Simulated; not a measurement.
LiF (CsCl type, Pm-3m) at seven volumes, plane-wave PAW LDA, scaled uniformly. One row is withheld.

```csv
V (Å³/atom),P (GPa),gap on the k-mesh (eV)
6.823,10.04,9.27
7.048,6.14,8.93
7.273,2.81,8.61
7.498,-0.01,8.31
7.723,?,?
7.948,-4.49,7.77
8.173,-6.25,7.53
```

Fit the shown pressures and predict the withheld one.

Third-order Birch–Murnaghan: P = (3/2)B₀(x^(7/2) − x^(5/2))[1 + (3/4)(B′ − 4)(x − 1)] with x = (V₀/V)^(2/3). Least squares on the six rows gives V₀ = 7.497 Å³/atom, B₀ = 87.06 GPa, B′ = 4.29. At V = 7.723, x = 0.9804 and P = -2.43 GPa. The run itself gave -2.43 GPa.

Do the same for the gap.

A parabola in y = ln(V/V₀) gives E_g = 8.31 + (-9.6)y + (6)y² eV; at y = 0.0297 that is 8.03 eV. The run gave 8.03 eV.

The first step of the workflow began from a Materials Project structure, measured or hypothetical; the Crystallography Open Database copy checked does not list it. It is not the phase usual at ambient conditions (space group No. 225). The cell was relaxed with LDA under the symmetry of its start. At this level the phase is dynamically unstable (imaginary phonons).

Potentials: the later of the program's two PAW sets.
